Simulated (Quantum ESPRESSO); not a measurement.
Ti4FO6N, one run as intended and one with a planted mistake

A calculation, not a measurement. The program is pw.x of Quantum ESPRESSO 7.5 (plane-wave density functional theory). The cell is made up: 12 atoms on a fluorite lattice, with randomly drawn elements, strain and displacements, not relaxed. PseudoDojo standard norm-conserving files (v0.5 for PBE, v0.4.1 for LDA and PBEsol) set the functional; there is no spin polarisation, spin-orbit coupling or dispersion term, and the masses in the input are unused placeholders.

Intended input:

```
&control calculation='scf', pseudo_dir='./dojo.nc.sr.pbe.v0_5.standard.upf', outdir='./o', disk_io='low', tprnfor=.true., tstress=.true. /
&system ibrav=0, nat=12, ntyp=4, nbnd=54, ecutwfc=84.00895049, nosym=.true., tot_charge=0,
 occupations='smearing', smearing='fd', degauss=0.0018374661
/
&electrons conv_thr=7.350e-09, electron_maxstep=60, /
ATOMIC_SPECIES
F 1.0 F.upf
N 1.0 N.upf
O 1.0 O.upf
Ti 1.0 Ti.upf
CELL_PARAMETERS angstrom
4.8447 -0.027 -0.0353
-0.027 4.7148 -0.0206
-0.0353 -0.0206 4.7586
ATOMIC_POSITIONS angstrom
Ti 0.0569 0.0535 0.0711
Ti -0.1563 2.4212 2.3718
Ti 2.4318 -0.0396 2.5009
Ti 2.4672 2.3367 -0.0097
F 1.1011 1.1029 1.2045
O 1.1261 1.2239 3.6474
O 1.1847 3.4979 1.1454
O 1.0535 3.4144 3.4409
O 3.4973 1.208 1.155
O 3.5138 1.0822 3.4887
N 3.4682 3.5017 0.9657
O 3.662 3.4346 3.3995
K_POINTS automatic
5 5 5 1 1 1
```

The log is shortened where brackets say so; the opening notice, blank lines, dates and the lines on written files are dropped, and the path of the files is cut. It prints rydbergs, bohrs and kilobars, and counts compression as positive stress. Where no state is partly filled, the Fermi energy that it prints is only some level between the filled and the empty states on the mesh, and need not lie in the true gap.

Log of the intended run:

```
     Program PWSCF v.7.5
     Parallel version (MPI & OpenMP), running on       4 processor cores
     Number of MPI processes:                 4
     Threads/MPI process:                     1
     [start-up lines left out]
     bravais-lattice index     =            0
     lattice parameter (alat)  =       9.1555  a.u.
     unit-cell volume          =     733.4327 (a.u.)^3
     number of atoms/cell      =           12
     number of atomic types    =            4
     number of electrons       =        96.00
     number of Kohn-Sham states=           54
     kinetic-energy cutoff     =      84.0090  Ry
     charge density cutoff     =     336.0358  Ry
     scf convergence threshold =      7.3E-09
     mixing beta               =       0.7000
     number of iterations used =            8  plain     mixing
     Exchange-correlation= PBE
                           (   1   4   3   4   0   0   0)
     [axes and pseudopotential details left out]
   Cartesian axes
     site n.     atom                  positions (alat units)
         1        Ti     tau(   1) = (   0.0117443   0.0110425   0.0146752  )
         2        Ti     tau(   2) = (  -0.0322607   0.4997416   0.4895453  )
         3        Ti     tau(   3) = (   0.5019295  -0.0081735   0.5161919  )
         4        Ti     tau(   4) = (   0.5092361   0.4823006  -0.0020021  )
         5        F      tau(   5) = (   0.2272697   0.2276413   0.2486117  )
         6        O      tau(   6) = (   0.2324298   0.2526160   0.7528323  )
         7        O      tau(   7) = (   0.2445250   0.7219751   0.2364134  )
         8        O      tau(   8) = (   0.2174450   0.7047405   0.7102102  )
         9        O      tau(   9) = (   0.7218513   0.2493342   0.2383948  )
        10        O      tau(  10) = (   0.7252569   0.2233687   0.7200762  )
        11        N      tau(  11) = (   0.7158450   0.7227594   0.1993228  )
        12        O      tau(  12) = (   0.7558458   0.7089098   0.7016651  )
     number of k points=    63  Fermi-Dirac smearing, width (Ry)=  0.0018
                       cart. coord. in units 2pi/alat
        k(    1) = (   0.1013332   0.1037899   0.1030147), wk =   0.0320000
        k(    2) = (   0.1028220   0.1046882   0.3066569), wk =   0.0320000
     [further k points left out]
     Dense  grid:    76271 G-vectors     FFT dimensions: (  54,  54,  54)
     Estimated max dynamical RAM per process >     245.98 MB
     Estimated total dynamical RAM >     928.05 MB
     Initial potential from superposition of free atoms
     starting charge      95.9936, renormalised to      96.0000
     Starting wfcs are   72 randomized atomic wfcs
     total cpu time spent up to now is        5.6 secs
     per-process dynamical memory:   197.2 Mb
     Self-consistent Calculation
     iteration #  1     ecut=    84.01 Ry     beta= 0.70
     Davidson diagonalization with overlap
     ethr =  1.00E-02,  avg # of iterations =  2.0
     total cpu time spent up to now is       15.1 secs
     total energy              =    -740.92625648 Ry
     estimated scf accuracy    <       6.15607897 Ry
     iteration #  2     ecut=    84.01 Ry     beta= 0.70
     Davidson diagonalization with overlap
     ethr =  6.41E-03,  avg # of iterations =  7.6
     total cpu time spent up to now is       35.8 secs
     total energy              =    -733.90211388 Ry
     estimated scf accuracy    <      75.43736409 Ry
     [iterations 3 to 19 left out]
     iteration # 20     ecut=    84.01 Ry     beta= 0.70
     Davidson diagonalization with overlap
     ethr =  2.11E-10,  avg # of iterations =  4.7
     total cpu time spent up to now is      296.5 secs
     total energy              =    -744.32716777 Ry
     estimated scf accuracy    <       0.00000003 Ry
     iteration # 21     ecut=    84.01 Ry     beta= 0.70
     Davidson diagonalization with overlap
     ethr =  3.31E-11,  avg # of iterations =  5.7
     total cpu time spent up to now is      310.3 secs
     End of self-consistent calculation
     [lines on levels left out]
     the Fermi energy is    13.5683 ev
!    total energy              =    -744.32716778 Ry
     estimated scf accuracy    <          5.1E-09 Ry
     smearing contrib. (-TS)   =      -0.00000000 Ry
     internal energy E=F+TS    =    -744.32716778 Ry
     The total energy is F=E-TS. E is the sum of the following terms:
     one-electron contribution =    -178.74443157 Ry
     hartree contribution      =     146.77719548 Ry
     xc contribution           =    -137.75818721 Ry
     ewald contribution        =    -574.60174449 Ry
     convergence has been achieved in  21 iterations
     Forces acting on atoms (cartesian axes, Ry/au):
     atom    1 type  4   force =    -0.07605582   -0.12818093   -0.05816427
     atom    2 type  4   force =    -0.02153844    0.03387175   -0.04749681
     atom    3 type  4   force =     0.00894487   -0.08963411   -0.02752286
     atom    4 type  4   force =     0.02144459    0.05187384   -0.03100636
     atom    5 type  1   force =     0.02735813    0.03746236    0.05410789
     atom    6 type  3   force =    -0.03208042   -0.08929852   -0.02943729
     atom    7 type  3   force =    -0.06407085    0.00188327   -0.02753924
     atom    8 type  3   force =     0.08931328    0.10853236    0.04557853
     atom    9 type  3   force =     0.02563203   -0.05906731    0.00076171
     atom   10 type  3   force =     0.03249305    0.00916193    0.03686069
     atom   11 type  2   force =     0.08014747    0.08497073    0.05553652
     atom   12 type  3   force =    -0.09158789    0.03842463    0.02832148
     Total force =     0.343713     Total SCF correction =     0.000195
     Computing stress (Cartesian axis) and pressure
          total   stress  (Ry/bohr**3)                   (kbar)     P=      203.86
   0.00093937   0.00023347   0.00039970          138.19       34.35       58.80
   0.00023347   0.00178444   0.00046813           34.35      262.50       68.86
   0.00039970   0.00046813   0.00143361           58.80       68.86      210.89
     init_run     :      5.22s CPU      5.49s WALL (       1 calls)
     electrons    :    303.76s CPU    304.67s WALL (       1 calls)
     forces       :      1.93s CPU      1.94s WALL (       1 calls)
     stress       :      7.01s CPU      7.02s WALL (       1 calls)
     [timing details left out]
     PWSCF        :   5m18.11s CPU   5m19.36s WALL
     JOB DONE.
```

A second run has one planted mistake: the files are those of another functional. The input lines that differ, file-writing options aside:

```
- &control calculation='scf', pseudo_dir='./dojo.nc.sr.pbe.v0_5.standard.upf', outdir='./o', disk_io='low', tprnfor=.true., tstress=.true. /
+ &control calculation='scf', pseudo_dir='./dojo.nc.sr.lda.v0_4_1.standard.upf', outdir='./o', disk_io='low', tprnfor=.true., tstress=.true. /
```

Its log:

```
     Program PWSCF v.7.5
     Parallel version (MPI & OpenMP), running on       4 processor cores
     Number of MPI processes:                 4
     Threads/MPI process:                     1
     [start-up lines left out]
     bravais-lattice index     =            0
     lattice parameter (alat)  =       9.1555  a.u.
     unit-cell volume          =     733.4327 (a.u.)^3
     number of atoms/cell      =           12
     number of atomic types    =            4
     number of electrons       =        96.00
     number of Kohn-Sham states=           54
     kinetic-energy cutoff     =      84.0090  Ry
     charge density cutoff     =     336.0358  Ry
     scf convergence threshold =      7.3E-09
     mixing beta               =       0.7000
     number of iterations used =            8  plain     mixing
     Exchange-correlation= SLA  PW   NOGX NOGC
                           (   1   4   0   0   0   0   0)
     [axes and pseudopotential details left out]
   Cartesian axes
     site n.     atom                  positions (alat units)
         1        Ti     tau(   1) = (   0.0117443   0.0110425   0.0146752  )
         2        Ti     tau(   2) = (  -0.0322607   0.4997416   0.4895453  )
         3        Ti     tau(   3) = (   0.5019295  -0.0081735   0.5161919  )
         4        Ti     tau(   4) = (   0.5092361   0.4823006  -0.0020021  )
         5        F      tau(   5) = (   0.2272697   0.2276413   0.2486117  )
         6        O      tau(   6) = (   0.2324298   0.2526160   0.7528323  )
         7        O      tau(   7) = (   0.2445250   0.7219751   0.2364134  )
         8        O      tau(   8) = (   0.2174450   0.7047405   0.7102102  )
         9        O      tau(   9) = (   0.7218513   0.2493342   0.2383948  )
        10        O      tau(  10) = (   0.7252569   0.2233687   0.7200762  )
        11        N      tau(  11) = (   0.7158450   0.7227594   0.1993228  )
        12        O      tau(  12) = (   0.7558458   0.7089098   0.7016651  )
     number of k points=    63  Fermi-Dirac smearing, width (Ry)=  0.0018
                       cart. coord. in units 2pi/alat
        k(    1) = (   0.1013332   0.1037899   0.1030147), wk =   0.0320000
        k(    2) = (   0.1028220   0.1046882   0.3066569), wk =   0.0320000
     [further k points left out]
     Dense  grid:    76271 G-vectors     FFT dimensions: (  54,  54,  54)
     Estimated max dynamical RAM per process >     245.98 MB
     Estimated total dynamical RAM >     928.05 MB
     Initial potential from superposition of free atoms
     starting charge      95.9946, renormalised to      96.0000
     Starting wfcs are   72 randomized atomic wfcs
     total cpu time spent up to now is        5.5 secs
     per-process dynamical memory:   197.2 Mb
     Self-consistent Calculation
     iteration #  1     ecut=    84.01 Ry     beta= 0.70
     Davidson diagonalization with overlap
     ethr =  1.00E-02,  avg # of iterations =  2.0
     total cpu time spent up to now is       14.9 secs
     total energy              =    -740.56195436 Ry
     estimated scf accuracy    <       5.93141470 Ry
     iteration #  2     ecut=    84.01 Ry     beta= 0.70
     Davidson diagonalization with overlap
     ethr =  6.18E-03,  avg # of iterations =  7.4
     total cpu time spent up to now is       35.1 secs
     total energy              =    -733.89016803 Ry
     estimated scf accuracy    <      73.25589719 Ry
     [iterations 3 to 19 left out]
     iteration # 20     ecut=    84.01 Ry     beta= 0.70
     Davidson diagonalization with overlap
     ethr =  9.65E-11,  avg # of iterations =  5.7
     total cpu time spent up to now is      278.5 secs
     total energy              =    -743.89560219 Ry
     estimated scf accuracy    <       0.00000002 Ry
     iteration # 21     ecut=    84.01 Ry     beta= 0.70
     Davidson diagonalization with overlap
     ethr =  1.84E-11,  avg # of iterations =  5.8
     total cpu time spent up to now is      292.3 secs
     End of self-consistent calculation
     [lines on levels left out]
     the Fermi energy is    13.1442 ev
!    total energy              =    -743.89560219 Ry
     estimated scf accuracy    <          6.5E-09 Ry
     smearing contrib. (-TS)   =      -0.00000000 Ry
     internal energy E=F+TS    =    -743.89560219 Ry
     The total energy is F=E-TS. E is the sum of the following terms:
     one-electron contribution =    -179.20032914 Ry
     hartree contribution      =     145.72733597 Ry
     xc contribution           =    -135.82086453 Ry
     ewald contribution        =    -574.60174449 Ry
     convergence has been achieved in  21 iterations
     Forces acting on atoms (cartesian axes, Ry/au):
     atom    1 type  4   force =    -0.07030496   -0.12293216   -0.05468884
     atom    2 type  4   force =    -0.02261887    0.03725112   -0.04123159
     atom    3 type  4   force =     0.01200786   -0.08687225   -0.02367119
     atom    4 type  4   force =     0.02409901    0.04973438   -0.02883948
     atom    5 type  1   force =     0.02427405    0.03362587    0.04823925
     atom    6 type  3   force =    -0.03077758   -0.08711926   -0.02576923
     atom    7 type  3   force =    -0.06323201    0.00329346   -0.02693136
     atom    8 type  3   force =     0.08514799    0.10448035    0.04125653
     atom    9 type  3   force =     0.02476566   -0.05526907    0.00037766
     atom   10 type  3   force =     0.02822110    0.00840664    0.03377718
     atom   11 type  2   force =     0.07696315    0.07978743    0.05301133
     atom   12 type  3   force =    -0.08854540    0.03561351    0.02446973
     Total force =     0.327287     Total SCF correction =     0.000180
     Computing stress (Cartesian axis) and pressure
          total   stress  (Ry/bohr**3)                   (kbar)     P=       44.21
  -0.00014526   0.00020170   0.00036931          -21.37       29.67       54.33
   0.00020170   0.00069338   0.00043621           29.67      102.00       64.17
   0.00036931   0.00043621   0.00035357           54.33       64.17       52.01
     init_run     :      5.18s CPU      5.43s WALL (       1 calls)
     electrons    :    285.90s CPU    286.77s WALL (       1 calls)
     forces       :      1.98s CPU      1.99s WALL (       1 calls)
     stress       :      7.12s CPU      7.13s WALL (       1 calls)
     [timing details left out]
     PWSCF        :   5m 0.36s CPU   5m 1.56s WALL
     JOB DONE.
```

|  | intended run | run with the mistake |
| --- | --- | --- |
| free energy (eV) | -10127.087 | -10121.215 |
| smearing term -TS (eV) | 0.0000 | 0.0000 |
| pressure (GPa) | 20.39 | 4.42 |
| largest force component (eV/Å) | 3.296 | 3.161 |
| largest change of a force component (eV/Å) |  | 0.161 |
| iterations | 21 | 21 |

For scale, a rerun of the intended cell at 1437 eV and a 7 x 7 x 7 mesh moved values by no more than 0.003 eV in energy, 0.05 GPa in stress and 0.004 eV/Å in force. Files of another functional have another zero of energy, so the energy change says nothing on stability.